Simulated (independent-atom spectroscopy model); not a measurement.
Ion backscattering of Sr₄CaSi₃

Material: Sr₄CaSi₃, density 3.134 g/cm³ (from a DFT-relaxed cell). Calculated for a thin film: kinematic factor at the mean atomic weight, Rutherford cross section in the laboratory frame with L'Ecuyer screening, area = atoms × cross section. Energy loss, isotope splitting and nuclear resonances are left out, resolution is ideal, and atoms about as light as the ion give no peak.

Conditions: 2 MeV ⁴He ions, scattering angle 170°.

| energy (keV) | assignment | relative intensity | kinematic factor | cross section (b/sr) |
| --- | --- | --- | --- | --- |
| 1131 | Si | 9.9 | 0.5657 | 0.247 |
| 1344 | Ca | 6.8 | 0.6718 | 0.515 |
| 1668 | Sr | 100.0 | 0.8340 | 1.88 |
